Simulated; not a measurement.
# Stress against strain in Ba$_{2}$Cd

```
CELL_PARAMETERS angstrom
-2.13600 2.13600 7.60000
2.13600 -2.13600 7.60000
2.13600 2.13600 -7.60000
ATOMIC_POSITIONS crystal
Ba 0.37000 0.37000 0.00000
Ba 0.63000 0.63000 0.00000
Cd 0.00000 0.00000 0.00000
```

Atom numbers follow the list: Ba1, Ba2, Cd3.

The cell is COD entry 1542138, as deposited and not checked against the literature; nothing was relaxed.

No spin–orbit coupling, which matters for the heavy atoms here.

The calculation used DFT, PBEsol, all-electron LAPW, scalar-relativistic.

Settings: a Γ-centred 14×14×14 k mesh, Fermi–Dirac smearing of 0.05 eV, basis error target 0.5 meV/atom, no spin polarisation.

The strain is applied along the Cartesian axes of the cell as listed (the other components stay zero). Fractional coordinates are held (clamped ions).

σ is the change of stress from the unstrained cell, whose pressure is -0.82 GPa (positive in compression); in σ tension is positive, so slopes are stress–strain coefficients at that pressure. In a metal the k mesh adds noise.

Only quantities that a quadratic follows smoothly over the whole series are listed; rougher ones are left out.

```
εxx = εyy  σzz (GPa)  σxx (GPa)
  -0.0200      -0.37      -0.79
  -0.0100      -0.17      -0.38
   0.0000       0.00       0.00
   0.0200       0.28       0.66
```

Fit the series and read off the stiffness at zero strain.

Least-squares fits y = p0 + p1 x + p2 x² to the rows give σzz (GPa): p1 = 16.2, p2 = -120; σxx (GPa): p1 = 36.3, p2 = -160. So C13 + C23 = 16 GPa and C11 + C12 = 36 GPa, for these axes.

One run, at εxx = εyy = 0.0100, is withheld. Predict its row.

The fits give 0.15, 0.35; the run gave 0.15, 0.35.

Cost: 5 timed runs behind this (inputs of 3 atoms) took 3 to 3.9 min of wall time each (median 3.5 min), on one thread of Arm Neoverse V1 or Arm Neoverse V2. Launch command: `dft run input.yaml --threads 1 --pin off --max-ram 4096MiB --backend cpu --events-out ev --progress --plain --runs-dir out`. The hosts were shared with other jobs. The program was a development build.
